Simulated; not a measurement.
The slice is one period of a {100} plane through atoms; its size isn't given.

These are r2SCAN (plane waves to 500 eV, PAW, scalar-relativistic) values and carry that method's errors. These are valence fields of a PAW run, semicore shells included where kept as valence: close to a nucleus they are smooth pseudo fields.

```
|6677777766553322000000000022335566777777|
|7777777766553322110000001122335566777777|
|7777776655442222111111111122224455667777|
|7766665544332222223333332222223344556666|
|5555554433333333444444444433333333445555|
|3333332222333344555566555544333322223333|
|2222222222334455667777776655443322222222|
|0000111122445566888899888866554422111100|
|0000001133445577889999998877554433110000|
|0000001133446677999999999977664433110000|
|0000001133445577889999998877554433110000|
|0000111122445566888899888866554422111100|
|2222222222334455667777776655443322222222|
|3333332222333344555566555544333322223333|
|5555554433333333444444444433333333445555|
|7766665544332222223333332222223344556666|
|7777776655442222111111111122224455667777|
|7777777766553322110000001122335566777777|
|6677777766553322000000000022335566777777|
|5566777777553322000000000022335577777766|
```
Scale: ten equal steps from -1.30 (start of '0') to 0.88 (end of '9'), in the order '0123456789'. Values: log₁₀ of the valence density in e/Å³. The map has 20 points along u (two characters each, u = 0 at the left) and 20 along v (v = 0 in the bottom row). The scale is logarithmic, as a density can span decades between atoms and voids.

```
|xxx999510000015999xx|
|xx89983000000038998x|
|99998510123210158999|
|99985101356531015899|
|99851014688864101589|
|65310147899987410135|
|11001479999999741001|
|000136899xxx99863100|
|00025899xxxxx9985200|
|00036899xxxxx9986300|
|00025899xxxxx9985200|
|000136899xxx99863100|
|11001479999999741001|
|65310147899987410135|
|99851014688864101589|
|99985101356531015899|
|99998510123210158999|
|xx89983000000038998x|
|xxx999510000015999xx|
|xxx999610000016999xx|
```
Scale: ten equal steps from 0.02 (start of '0') to 0.87 (end of '9'), in the order '0123456789'. Values: electron localisation function (ELF). The map has 20 points along u (one character each, u = 0 at the left) and 20 along v (v = 0 in the bottom row). Points within 0.5 Å of a nucleus are blanked (x), as the pseudised field means little there.

**Question.** Which relaxed crystal do these maps come from?
A) hypothetical YSi (rock salt)
B) MgO (rock salt)
C) SrO (rock salt)

**Answer.** C, SrO (rock salt). Atoms on the slice: O at (0.50, 0.50); Sr at (0.00, 0.00)

All were relaxed with their symmetry unable to fall. YSi is run without spin polarisation. YSi was placed on the rocksalt prototype; in this space group it isn't among the measured cells at hand, so it is a hypothetical phase, unless it forms under other conditions.
